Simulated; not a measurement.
AlSiCN in space group P3m1 (No. 156; Al on 1b, Si on 1c, C on 1b, N on 1c), PBEsol (plane waves, PAW), all energies at zero smearing, with the estimated change up to a 700 eV cutoff added, with one set of potentials and settings (totals compare only within such a set). Cell of 4 atoms (1 Al, 1 Si, 1 C, 1 N): -1774.538 eV.

| element | reference phase | E (eV/atom) |
|---|---|---|
| Al | Fm-3m, 1 atoms in the cell | -524.5507 |
| Si | Fd-3m, 2 atoms in the cell | -621.4920 |
| C | P6_3/mmc, 4 atoms in the cell | -246.6950 |
| N | P2_13, 8 atoms in the cell | -378.4882 |

Formation energy per atom, worked out: (-1774.538 − 1×(-524.5507) − 1×(-621.4920) − 1×(-246.6950) − 1×(-378.4882))/4 = -0.828 eV/atom (-80 kJ per mol of atoms), at 0 K, without zero-point energy or fitted corrections.

The workflow started from a Materials Project entry (that database holds measured and hypothetical structures alike); the Crystallography Open Database copy checked does not list it. Its standing as an ambient phase is unchecked. The cell was relaxed with PBEsol under the symmetry of its start; phonons on a q-mesh show no instability. The references are the lowest solids computed at this level, not always the standard phases (solids in place of the gases).

Potentials: the later of the program's two PAW sets.
